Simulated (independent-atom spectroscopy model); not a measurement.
## Microprobe k-ratios of ScAg₂

Material: ScAg₂, density 7.748 g/cm³ (from a DFT-relaxed cell). k-ratios are calculated against notional pure-element standards by Monte Carlo with 8000 tracks; absorption is included, secondary fluorescence is not, and H to Be give no line.

Input settings:

```yaml
task: "epma"
elements: ["Sc", "Ag"]
counts: [1, 2]
density: 7.748   # g/cm^3
beam_energy: 25.0   # keV
take_off_angle: 40   # deg
```

Beam 25 keV at normal incidence, take-off angle 40°.

| line | mass share (%) | k-ratio | k / mass fraction | escaping fraction | mean depth (nm) |
| --- | --- | --- | --- | --- | --- |
| Sc Kα | 17.2 | 0.118 | 0.68 | 0.59 | 490 |
| Ag Lα | 82.8 | 0.826 | 1.00 | 0.76 | 510 |

Run: 0.71 s of CPU time on 1 thread of Intel(R) Xeon(R) Processor @ 2.60GHz (shared host), peak memory 0.87 GiB. The time includes the standards where they had not yet been cached.
